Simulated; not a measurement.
Input file of a DFT run on CmC with the program:

```yaml
crystal:
  lattice:
    - [0.0, 2.7693610972, 2.7693610972]
    - [2.7693610972, 0.0, 2.7693610972]
    - [2.7693610972, 2.7693610972, 0.0]
  atoms:
    - { symbol: Cm, position: [0.0, 0.0, 0.0], spin: 6.74 }
    - { symbol: C, position: [0.25, 0.25, 0.25] }
basis:
  ecutwfc: 420
  ecutrho_ratio: 4
kpoints:
  mp_grid: { grid: [10, 10, 10] }
hamiltonian:
  xc: pbe
scf:
  occupations: { method: gaussian, width: 0.05 }
output:
  forces: true
  stress: true
  eigenvalues: true
  populations: true
magnetization:
  spin_polarized: true
```

This is a trial structure made by placing the elements on a prototype's sites, so it needn't be the stable form.

Output, machine lines left out:

```
Pseudopotentials: kind: paw
Pseudopotential: Cm, paw, valence charge 18, recommended cutoff 420 eV (normal), Cm.paw
Pseudopotential: C, paw, valence charge 4, recommended cutoff 420 eV (normal), C.paw
Crystal: 2 atoms, lattice volume = 42.478 Å³
Basis set: ecut = 420 eV, 869 PW (Γ), exchange–correlation on 54×54×54 points (8 copies of the dense FFT grid, shifted against one another)
Bands: 19, of which v1, the nominal top of the filled ones, is band 11 counted from 1 (10 counted from 0)
Symmetry: 24 space group operations
Space group: F-43m (ITA 216), of the structure as read, at distance tolerance 3.5e-5 Å
Magnetic group: BNS 216.74 (UNI 1576), of the structure as read, at distance tolerance 3.5e-5 Å
k-points: 47 of 1000 (time reversal used)
Initial density: superposition of atomic densities (chi_scale 0.1, normalization cell, long waves kept (reshape's long-wave potential 0.00 eV rms))
Starting moments: Σ|m| = 6.74 μB on 1 of 2 sites
Initial wavefunctions: pseudopotential atomic-orbital guess
Functional: x = pbe(κ = 0.804, μ = 0.21951), c = pbe(β = 0.06672)
```

SCF trace (energy estimate counted from the last row):
```tsv
iteration	ΔE (eV)	density residual (eV)	M (μB)
1	-0.554	3.11e0	6.244
2	-0.177	1.15e0	6.266
3	0.019	9.24e-2	6.205
4	6.7e-04	1.14e-2	6.029
5	1.4e-03	2.71e-3	6.018
6	1.7e-04	7.28e-4	6.016
7	8.2e-05	7.44e-5	6.015
8	1.1e-05	1.74e-5	6.015
9	1.0e-06	6.96e-7	6.016
10	0.000	6.98e-8	6.016
11	0.000	6.61e-9	6.016
```

```
SCF 1 converged in 11 iterations: F = -16444.382561 eV  dr2 = 6.61e-9
SCF converged after 11 iterations
Magnetization: 6.0159 μB (14.0080 up, 7.9920 down)
Absolute magnetization: 7.2876 μB (∫|ρ↑−ρ↓|, with the PAW one-centre terms)
Per-site moments (μB) at R_I (Å): [(6.04656, 0.98931), (-0.55784, 0.98931)]
Free energy (F): -16444.382561 eV
E sigma→0 (E₀):  -16444.381774 eV
Entropy (-TS):   -0.001575 eV (-0.788 meV/atom)
Fermi energy:    11.008632 eV
--- Forces (eV/Å), atoms counted from 1 ---
  atom   1  Cm     0.00000000     0.00000000     0.00000000
  atom   2  C      0.00000000     0.00000000     0.00000000
--- Stress (GPa, compression-positive) ---
       -4.753487       0.000000       0.000000
        0.000000      -4.753487       0.000000
        0.000000       0.000000      -4.753487
  P = ⅓ Tr σ = -4.7535 GPa (-47.535 kbar)
--- Band table (eV; the first three rows and the last of 94) ---
  k-point 0 ↑: bands = ["-39.5462", "-9.2811", "-9.2811", "-9.2811", "1.8172", "8.7089", "8.7089", "8.7089", "8.7795", "9.3974", "9.3974", "9.3974", "10.2032", "10.2032", "10.2032", "14.1130", "15.6446", "15.6446", "20.0986"]
  k-point 1 ↑: bands = ["-39.5447", "-9.3455", "-9.2893", "-9.2893", "1.9666", "8.6289", "8.7245", "8.7245", "8.8590", "9.3535", "9.3535", "9.3982", "10.0609", "10.3149", "10.3149", "14.5289", "15.4948", "15.4948", "19.7941"]
  k-point 2 ↑: bands = ["-39.5407", "-9.5080", "-9.3106", "-9.3106", "2.3406", "8.6015", "8.7644", "8.7644", "8.9553", "9.2871", "9.2871", "9.4005", "9.8008", "10.5319", "10.5319", "15.3018", "15.3018", "15.4421", "19.2665"]
  k-point 46 ↓: bands = ["-35.9562", "-7.4679", "-7.1405", "-7.0095", "3.3176", "8.9680", "9.9826", "10.9558", "12.7600", "12.8638", "12.8849", "12.9196", "13.1450", "13.5319", "13.7209", "13.9324", "15.9653", "18.2907", "19.8405"]
--- Löwdin populations: 2 sites ---
  site symbol       q [e]    m [muB]
     0     Cm     17.5650     6.7449
     1      C      4.4099    -0.7297
```

In short (PBE): pressure -4.8 GPa, gap on the mesh zero (metallic), site spin moments Cm 6.05; C -0.56 μB.

It took roughly 16 core-seconds on a shared host.

Without a U the 5f levels of Cm lie too near the Fermi level, so their share of the states there, and what hangs on it, is overstated. Spin–orbit coupling, which matters for such heavy elements, is left out. Site moments are of spin, integrated over atomic spheres. Only parallel moments were tried, so the real magnetic order may be another.

The open shells may stand above their lowest state.
